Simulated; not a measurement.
CaIn2:
```yaml
crystal:
  lattice:
    - [4.90064, 0.00000, 0.00000]
    - [-2.45032, 4.24407, 0.00000]
    - [0.00000, 0.00000, 7.79790]
  atoms:
    - { symbol: Ca, position: [0.00000, 0.00000, 0.75000] }
    - { symbol: Ca, position: [0.00000, 0.00000, 0.25000] }
    - { symbol: In, position: [0.33333, 0.66667, 0.95046] }
    - { symbol: In, position: [0.66667, 0.33333, 0.04954] }
    - { symbol: In, position: [0.66667, 0.33333, 0.45046] }
    - { symbol: In, position: [0.33333, 0.66667, 0.54954] }
```

Relaxed with r²SCAN. Special points in fractions of this cell's reciprocal vectors: Γ (0.000, 0.000, 0.000); M (0.500, 0.000, 0.000); K (0.333, 0.333, 0.000); A (0.000, 0.000, 0.500); L (0.500, 0.000, 0.500); H (0.333, 0.333, 0.500).

**Question.** List the band energies nearest the Fermi level at these points for plane-wave PAW r²SCAN.

**Answer.** In eV from the Fermi level; about four levels below and three above (degenerate sets whole), none deeper than 8.9 eV; points with the same levels are listed once.

| k | below | above |
|---|---|---|
| Γ | -7.41 -5.09 -1.32 -1.32 | 0.14 0.36 0.84 0.84 |
| M | -2.01 -1.90 -1.53 -0.22 | 1.21 2.17 2.49 |
| K | -3.94 -2.25 -2.11 -2.11 | 1.44 2.04 2.23 2.23 |
| A | -0.65 -0.65 -0.65 -0.65 | 0.78 0.78 1.36 1.36 1.36 1.36 |
| L | -1.77 -1.77 -1.48 -1.48 | 0.61 0.61 1.07 1.07 |
| H | -3.26 -3.26 -1.08 -1.08 | 0.88 0.88 2.34 2.34 |

Space group P6_3/mmc. The first step of the workflow began from a Materials Project structure, measured or hypothetical; the Crystallography Open Database copy checked does not list it. Its standing as an ambient phase is unchecked. The r²SCAN relaxation kept the symmetry of its start; whether a distortion lowers the energy is not shown. Spin–orbit coupling is left out wherever it is not named.

Potentials: the later of the program's two PAW sets.
